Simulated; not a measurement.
CdSe (rock salt, Fm-3m) under volume change, the unnamed program at the PBE level (PAW), scaled uniformly.

| V (Å³/atom) | E − E(relaxed) (meV/atom) | P (GPa) |
|---|---|---|
| 21.480 | ? | ? |
| 22.188 | 18.0 | 4.32 |
| 22.896 | ? | ? |
| 23.604 | 0.0 | 0.00 |
| 24.312 | 3.8 | -1.65 |
| 25.020 | 14.2 | -3.04 |
| 25.729 | 30.3 | -4.21 |

Complete the blanks.


- 22.896, E − E(relaxed) (meV/atom): 4.2
- 22.896, P (GPa): 1.97
- 21.480, E − E(relaxed) (meV/atom): 43.1
- 21.480, P (GPa): 7.12

What does a third-order Birch–Murnaghan fit give for V₀, B₀ and B′?

V₀ = 23.60 Å³/atom, B₀ = 60.1 GPa, B′ = 4.8.

This is a known high-pressure phase of the composition, computed here at zero pressure and temperature. Symmetry was held in the PBE relaxation; of distortions, only those at the zone centre were tested.

Potentials: the later of the program's two PAW sets.
